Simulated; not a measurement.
With the unnamed program at the r²SCAN+D4 level (PAW), Li in the hcp (Mg type) structure (P6_3/mmc) relaxes to a = 3.089 Å, c = 5.057 Å. Li has 12 nearest neighbours from 3.09 Å (anticuboctahedral).

Electronic character: metallic (no gap).

The workflow started from a Materials Project entry (that database holds measured and hypothetical structures alike); the Crystallography Open Database files this formula in space group No. 194, but the cells were not matched. It is not the phase usual at ambient conditions (space group No. 229). The cell was relaxed with r²SCAN+D4 under the symmetry of its start; whether a distortion lowers the energy is not shown. The pairwise dispersion correction was not fitted to metals. Axis ratios of metals converge slowly with the k-mesh, so a and c are less sure than the volume.

Potentials: the later of the program's two PAW sets.
